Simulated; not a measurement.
Starting cell, FeCo (CsCl type):

```xyz
2
Lattice="2.8387 0.0000 0.0000 0.0000 2.8387 0.0000 0.0000 0.0000 2.8387" Properties=species:S:1:pos:R:3 pbc="T T T"
Fe     0.0000     0.0000     0.0000
Co     1.4193     1.4193     1.4193
```

Scan: atom 2 (Co, nearest neighbour Fe at 2.458 Å; its periodic images, 2.8 Å or more away, move with it) is displaced along Cartesian z, direction (0.000, 0.000, 1.000) in Cartesian axes, by s. The other atoms stay.

Calculation: r2SCAN (plane waves to 500 eV, PAW, scalar-relativistic). k mesh 13×13×13 (Γ-centred), Fermi-Dirac smearing 0.05 eV. Energies are smeared free energies. With partly filled bands, energies and forces of such displacements shift with the k mesh and the smearing. On this mesh the relaxed cell isn't quite at rest: it carries a pressure of 0.1 GPa (compression positive) at the zero of the scan. FeCo was relaxed with its symmetry unable to fall. Relaxed FeCo ends ferromagnetic. Other magnetic orders were not checked, so this need not be the ground state. The zero of ΔE is the undisplaced structure. The last digit holds for this mesh only.

```json
[
 {"s (Å)": "-0.250", "ΔE (meV/cell)": "258.4"},
 {"s (Å)": "-0.200", "ΔE (meV/cell)": "165.5"},
 {"s (Å)": "-0.150", "ΔE (meV/cell)": "93.1"},
 {"s (Å)": "-0.100", "ΔE (meV/cell)": "41.4"},
 {"s (Å)": "-0.050", "ΔE (meV/cell)": "10.3"},
 {"s (Å)": "0.000", "ΔE (meV/cell)": "0.0"},
 {"s (Å)": "0.050", "ΔE (meV/cell)": "10.3"},
 {"s (Å)": "0.100", "ΔE (meV/cell)": "41.4"},
 {"s (Å)": "0.150", "ΔE (meV/cell)": "93.1"},
 {"s (Å)": "0.200", "ΔE (meV/cell)": "165.5"},
 {"s (Å)": "0.250", "ΔE (meV/cell)": "258.4"}
]
```

### Question
What force constant k = d²E/ds² at s = 0 does the table give?

### Answer
8.3 eV/Å². It is the second difference of the nearest points, corrected with the next pair.

### Question
With k = 8.29 eV/Å² from the forces, is the well harmonic out to s = 0.250 Å?

### Answer
½ks² = 259 meV/cell against the computed 258 meV/cell, so the well is close to harmonic there.

(A displaced cell: forces are minus the slopes of the energy, force constants its curvatures, and phonons follow from these.)
